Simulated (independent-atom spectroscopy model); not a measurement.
## Microprobe k-ratios of Rb₂TcF₆

Material: Rb₂TcF₆, density 4.371 g/cm³ (from a cell in the Crystallography Open Database). Simulated microprobe data: single-scattering Monte Carlo (8000 tracks, Dirac elastic cross sections, Joy-Luo stopping), k-ratios against notional pure-element standards, absorption on the way out, no fluorescence or Coster-Kronig feeding. H to Be give no line. Absorption of lines under 1 keV comes from tables that are poor there, so their k-ratios are uncertain by tens of per cent; lines near an edge of the matrix are ill-defined too.

Input settings:

```yaml
task: "epma"
elements: ["Rb", "Tc", "F"]
counts: [2, 1, 6]
density: 4.371   # g/cm^3
beam_energy: 25.0   # keV
take_off_angle: 40   # deg
```

Beam 25 keV at normal incidence, take-off angle 40°.

| line | mass share (%) | k-ratio | k / mass fraction | escaping fraction | mean depth (nm) |
| --- | --- | --- | --- | --- | --- |
| Rb Lα | 44.5 | 0.354 | 0.80 | 0.50 | 990 |
| Tc Lα | 25.8 | 0.165 | 0.64 | 0.47 | 960 |
| F Kα | 29.7 | 0.0704 | 0.24 | 0.10 | 1000 |

Run: 1.1 s of CPU time on 1 thread of Intel(R) Xeon(R) Processor @ 2.60GHz (shared host), peak memory 0.87 GiB. The time includes the standards where they had not yet been cached.
